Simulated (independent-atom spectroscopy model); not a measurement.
## ThSi₂Au₂: X-ray fluorescence

Material: ThSi₂Au₂, density 11.877 g/cm³ (from a cell in the Crystallography Open Database). Simulated primary fluorescence of a thick homogeneous sample (Sherman equation, xraylib cascade cross sections); no secondary enhancement or detector response. Only a fixed set of main lines is modelled (Kα, Kβ; from Sc Lℓ, Lη, Lα, Lβ1-4,6,15, Lγ1-3; from Gd Mα and Mβ, which are rough), and Siegbahn partners within 80 eV are merged at their weighted mean. Lines under 1 keV or 0.3 % are left out.

Conditions: 40 keV photons, incidence 45°, take-off 45° from the surface.

| energy (keV) | assignment | relative intensity | depth (μm) |
| --- | --- | --- | --- |
| 2.121 | Au Mα1,2 | 1.4 | 0.45 |
| 2.203 | Au Mβ | 0.90 | 0.49 |
| 2.996 | Th Mα1,2 | 1.8 | 0.39 |
| 3.147 | Th Mβ | 1.4 | 0.44 |
| 8.494 | Au Lℓ | 3.1 | 2.9 |
| 9.628 | Au Lα2 | 8.5 | 3.8 |
| 9.713 | Au Lα1 | 76.2 | 3.9 |
| 10.309 | Au Lη | 1.4 | 4.5 |
| 11.118 | Th Lℓ | 7.8 | 5.3 |
| 11.160 | Au Lβ6 | 1.4 | 5.4 |
| 11.205 | Au Lβ4 | 10.7 | 5.4 |
| 11.443 | Au Lβ1 | 67.3 | 5.7 |
| 11.583 | Au Lβ2,15 | 23.4 | 5.8 |
| 11.610 | Au Lβ3 | 13.3 | 5.8 |
| 12.809 | Th Lα2 | 11.1 | 4.4 |
| 12.968 | Th Lα1 | 100.0 | 4.5 |
| 13.382 | Au Lγ1 | 11.5 | 4.9 |
| 13.709 | Au Lγ2 | 2.6 | 5.2 |
| 13.807 | Au Lγ3 | 2.6 | 4.2 |
| 14.511 | Th Lη | 1.8 | 4.2 |
| 14.970 | Th Lβ6 | 1.7 | 4.6 |
| 15.619 | Th Lβ2,15 | 25.3 | 5.0 |
| 15.641 | Th Lβ4 | 9.5 | 5.0 |
| 16.202 | Th Lβ1 | 82.2 | 5.4 |
| 16.426 | Th Lβ3 | 8.1 | 4.6 |
| 18.980 | Th Lγ1 | 21.6 | 6.4 |
| 19.304 | Th Lγ2 | 3.4 | 6.7 |
| 19.505 | Th Lγ3 | 3.6 | 6.8 |

The depth is the 1/e sampling depth of each line in this geometry.

Problem. How do the shares of the listed intensity compare with the atomic fractions?

Solution. Th: 55.4 % of the intensity, 20.0 % of the atoms; Au: 44.6 % of the intensity, 40.0 % of the atoms. Excitation, fluorescence yield and absorption in the matrix differ from line to line. No peak is listed for Si (not excited, outside the range or under the cut).
